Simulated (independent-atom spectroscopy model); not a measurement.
**X-ray reflectivity of SiO₂ / C / ZnO / LiF / SiC**

Simulated: specular X-ray reflectivity by Parratt recursion with Névot-Croce roughness and Henke factors; no beam divergence or background; θ is the grazing angle of incidence, not 2θ. Photon energy 8047.8 eV; layers from the top.

```
layer  density (g/cm³)  thickness (nm)  roughness of its top (nm)
 SiO₂             2.09            1.92                       0.21
    C             2.02            2.91                       0.31
  ZnO              5.4            31.2                        0.2
  LiF             2.38            25.3                        0.8
  SiC             3.21       substrate                       0.17
```

(θ (°), log₁₀ R): (0.070, 0.00), (0.090, 0.00), (0.110, 0.00), (0.130, -0.01), (0.150, -0.01), (0.170, -0.01), (0.190, -0.01), (0.210, -0.01), (0.230, -0.01), (0.250, -0.02), (0.270, -0.03), (0.290, -0.04), (0.310, -0.09), (0.330, -0.34), (0.350, -1.60), (0.370, -0.84), (0.390, -1.31), (0.410, -2.26), (0.430, -3.15), (0.450, -1.89), (0.470, -1.67), (0.490, -1.84), (0.510, -2.37), (0.530, -3.30), (0.550, -3.06), (0.570, -2.83), (0.590, -2.49), (0.610, -2.24), (0.630, -2.35), (0.650, -3.17), (0.670, -3.25), (0.690, -2.53), (0.710, -2.49), (0.730, -2.60), (0.750, -2.60), (0.770, -2.84), (0.790, -3.59), (0.810, -2.85), (0.830, -2.51), (0.850, -2.59)

The reflectivity stays below one half from 0.33° on. Away from its ends the grid shows 5 minima deeper than 0.02 in log₁₀ R, and log₁₀ R is -2.6 at 0.85°. Above the critical angle this step would barely resolve the fastest fringes.
